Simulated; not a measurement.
Eu (bcc (W type), Im-3m) at seven volumes, r²SCAN+D4 in a plane-wave PAW code, scaled uniformly. One row is withheld.

```tsv
V (Å³/atom)	P (GPa)
39.437	1.62
40.737	?
42.037	0.47
43.337	0.00
44.638	-0.41
45.938	-0.77
47.238	-1.08
```

Fit the shown pressures and predict the withheld one.

P = (3/2)B₀(x^(7/2) − x^(5/2))[1 + (3/4)(B′ − 4)(x − 1)] with x = (V₀/V)^(2/3). Least squares on the six rows gives V₀ = 43.337 Å³/atom, B₀ = 14.6 GPa, B′ = 3.48. At V = 40.737, x = 1.0421 and P = 1.01 GPa. The run itself gave 1.02 GPa.

The r²SCAN+D4 relaxation kept the symmetry of its start. Spin order of the final state: ferromagnetic, chosen from 3 collinear starts compared on coarse meshes (ties went to the first, and starts can fall back to one state), not a proven ground state. Textbook magnetic order: helical. Caveat: open 4f shells can settle in a state that is not the lowest. Other orbital occupations within this spin state were not tried. No Hubbard U is applied. The pairwise dispersion correction was not fitted to metals. Spin–orbit coupling is left out wherever it is not named.

Potentials: the later of the program's two PAW sets.
